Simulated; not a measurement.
Relaxed ZrN (rock salt):

```
ZrN
1.0
    0.00000     2.29307     2.29307
    2.29307     0.00000     2.29307
    2.29307     2.29307     0.00000
N Zr
1 1
Direct
  0.00000   0.00000   0.00000
  0.50000   0.50000   0.50000
```

Method: r2SCAN (plane waves to 500 eV, PAW, scalar-relativistic). k mesh 14×14×14 (Γ-centred), Fermi-Dirac smearing 0.05 eV. With partly filled bands, energies and forces of such displacements shift with the k mesh and the smearing. ZrN is run without spin polarisation. ZrN was relaxed with its symmetry unable to fall.

One atom of the cell was then moved (with its periodic images), all else fixed, and the forces (eV/Å) came out as:

| atom | Fx | Fy | Fz |
|---|---|---|---|
| N1 | 0.000 | 0.000 | -1.474 |
| Zr2 | 0.000 | 0.000 | 1.474 |

With two atoms only their relative shift counts; take Zr2 as fixed.

### Question
Which atom was moved, and by which vector (Å)?

### Answer
N1, by (0.00, 0.00, 0.14), 0.14 Å in all.

(A displaced cell: forces are minus the slopes of the energy, force constants its curvatures, and phonons follow from these.)
